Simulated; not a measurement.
# Property card for AlH3

AlH3:
```
AlH3
1.0
    2.17197     1.25399     3.92429
   -2.17197     1.25399     3.92429
    0.00000    -2.50798     3.92429
Al H
2 6
Direct
  0.50000   0.50000   0.50000
  0.00000   0.00000   0.00000
  0.40264   0.75000   0.09736
  0.59736   0.25000   0.90264
  0.09736   0.40264   0.75000
  0.90264   0.59736   0.25000
  0.75000   0.09736   0.40264
  0.25000   0.90264   0.59736
```

Space group R-3c (No. 167); conventional cell a = 4.344 Å, b = 4.344 Å, c = 11.773 Å, α = 90.00°, β = 90.00°, γ = 120.00°.

Method: DFT-PBEsol with PAW potentials. The cell and atoms are relaxed at this level. Other levels are named where they apply.

Cell and energy:

```
Quantity                                                        Value
-----------------------------------------------------  --------------
Volume per atom                                               8.02 Å³
Density                                                    1.55 g/cm³
Formation energy from the elements (no fitted shifts)  -0.025 eV/atom
```

Electronic structure:

```
Quantity                                                                                                      Value
--------------------------------------------------------------  ---------------------------------------------------
Band gap                                                                                         2.36 eV (indirect)
Valence-band maximum                                            off the standard path, at k = (0.115, 0.276, 0.469)
Conduction-band minimum                                                                                        at Γ
Smallest direct gap on the standard path                                                                    2.51 eV
Electron effective mass                                                      0.19, 0.47, 0.47 mₑ (principal values)
Weight of the conduction-edge state by species (Voronoi cells)                                      H 52 %, Al 48 %
Hole effective mass                                                           0.65, 0.77, 4.4 mₑ (principal values)
Weight of the valence-edge state by species (Voronoi cells)                                          H 91 %, Al 9 %
HSE06 gap on the PBEsol cell                                                                                3.66 eV
```

Mechanics:

```
Item                                                                                                           Value
--------------------------------------------  ----------------------------------------------------------------------
Bulk modulus (Birch–Murnaghan fit)                                                                          35.2 GPa
Pressure derivative B′                                                                                           5.7
Elastic constants (relaxed ions, GPa)         C11 = 86.5, C12 = -9.7, C13 = 19.2, C14 = -17.4, C33 = 123, C44 = 57.2
Mechanical stability                                                          stable (all eigenvalues of C positive)
Hill bulk and shear moduli                                                                         37.3 and 47.3 GPa
Young's modulus                                                                                             99.7 GPa
Poisson's ratio                                                                                                 0.05
Debye temperature from the elastic constants                                                                   894 K
```

Dielectric response:

```
Quantity                                                     Result
----------------------------------------  -------------------------
Electronic dielectric constant ε∞ (DFPT)  4.96 (xx = yy), 5.17 (zz)
Born charges (a third of the trace)             Al +2.67, H -0.89 e
```

The workflow started from a Materials Project entry (that database holds measured and hypothetical structures alike); the Crystallography Open Database files this formula in space group No. 167, but the cells were not matched. Its standing as an ambient phase is unchecked. The cell was relaxed with PBEsol under the symmetry of its start; its stability against distortions is not shown here. The references are the lowest solids computed at this level, not always the standard phases (solids in place of the gases).

Potentials: the later of the program's two PAW sets.
